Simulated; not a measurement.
# Structure relaxation, Cr₂O₃

The start is a generated cell, Cr2O3 built in the bixbyite structure type. The structure is fully relaxed (lattice and positions, P = 0) with r2SCAN (plane waves to 500 eV, PAW, scalar-relativistic). The first steps use a coarse 3×3×3 k-mesh.

Initial structure:
```yaml
crystal:
  lattice:
    - [-4.67176, 4.67176, 4.67176]
    - [4.67176, -4.67176, 4.67176]
    - [4.67176, 4.67176, -4.67176]
  atoms:
    - { symbol: Cr, position: [0.50000, 0.50000, 0.50000] }
    - { symbol: Cr, position: [0.50000, 0.00000, 0.00000] }
    - { symbol: Cr, position: [0.00000, 0.00000, 0.50000] }
    - { symbol: Cr, position: [0.00000, 0.50000, 0.00000] }
    - { symbol: Cr, position: [0.25000, 0.71650, 0.46650] }
    - { symbol: Cr, position: [0.75000, 0.78350, 0.03350] }
    - { symbol: Cr, position: [0.46650, 0.25000, 0.71650] }
    - { symbol: Cr, position: [0.03350, 0.75000, 0.78350] }
    - { symbol: Cr, position: [0.71650, 0.46650, 0.25000] }
    - { symbol: Cr, position: [0.78350, 0.03350, 0.75000] }
    - { symbol: Cr, position: [0.75000, 0.28350, 0.53350] }
    - { symbol: Cr, position: [0.25000, 0.21650, 0.96650] }
    - { symbol: Cr, position: [0.53350, 0.75000, 0.28350] }
    - { symbol: Cr, position: [0.96650, 0.25000, 0.21650] }
    - { symbol: Cr, position: [0.28350, 0.53350, 0.75000] }
    - { symbol: Cr, position: [0.21650, 0.96650, 0.25000] }
    - { symbol: O, position: [0.53610, 0.77370, 0.54340] }
    - { symbol: O, position: [0.73030, 0.99270, 0.95660] }
    - { symbol: O, position: [0.76970, 0.72630, 0.26240] }
    - { symbol: O, position: [0.96390, 0.50730, 0.23760] }
    - { symbol: O, position: [0.54340, 0.53610, 0.77370] }
    - { symbol: O, position: [0.95660, 0.73030, 0.99270] }
    - { symbol: O, position: [0.26240, 0.76970, 0.72630] }
    - { symbol: O, position: [0.23760, 0.96390, 0.50730] }
    - { symbol: O, position: [0.77370, 0.54340, 0.53610] }
    - { symbol: O, position: [0.99270, 0.95660, 0.73030] }
    - { symbol: O, position: [0.72630, 0.26240, 0.76970] }
    - { symbol: O, position: [0.50730, 0.23760, 0.96390] }
    - { symbol: O, position: [0.46390, 0.22630, 0.45660] }
    - { symbol: O, position: [0.26970, 0.00730, 0.04340] }
    - { symbol: O, position: [0.23030, 0.27370, 0.73760] }
    - { symbol: O, position: [0.03610, 0.49270, 0.76240] }
    - { symbol: O, position: [0.45660, 0.46390, 0.22630] }
    - { symbol: O, position: [0.04340, 0.26970, 0.00730] }
    - { symbol: O, position: [0.73760, 0.23030, 0.27370] }
    - { symbol: O, position: [0.76240, 0.03610, 0.49270] }
    - { symbol: O, position: [0.22630, 0.45660, 0.46390] }
    - { symbol: O, position: [0.00730, 0.04340, 0.26970] }
    - { symbol: O, position: [0.27370, 0.73760, 0.23030] }
    - { symbol: O, position: [0.49270, 0.76240, 0.03610] }
```
Spin-polarised start, with parallel moments on Cr.

How large is the pressure on the unrelaxed cell, and of which sign?

-4.2 GPa (negative: the cell is under tension).

By how much does the energy per atom fall from start to end?

0.01 eV/atom.

How do the shortest distances between atoms change?

The closest pairs of elements (up to four, under 3.6 Å), start → end: Cr–O 1.96 → 1.95 Å; O–O 2.55 → 2.57 Å; Cr–Cr 3.09 → 3.03 Å.

Is the relaxed structure metallic? Give its gap.

1.37 eV, indirect (valence top at k = (0.25, 0.25, -0.25), conduction bottom at Γ) (no spin-orbit coupling).

What magnetic moments remain?

Net 1.20 μB/atom, ferromagnetic.

The space group stays Ia-3 (No. 206) (the run could not lower it); the end is bixbyite type, with 40 atoms in the primitive magnetic cell. Final values are on a 4×4×4 k-mesh of the relaxed cell. Spin state reached: ferromagnetic (net 1.20 μB/atom), from parallel starting moments; other spin orders were not run from this start. Real Cr2O3 is an antiferromagnetic insulator. The d or f electrons are treated with no Hubbard U.

The run could not lose the symmetry of its start.

The first start was generated by placing the elements on the sites of a structure type. Materials Project lists a structure of Cr2O3 in the same space group, Ia-3 (No. 206); the sites were not compared with it, nor with measured phases. Known forms of Cr2O3 include space group No. 167.
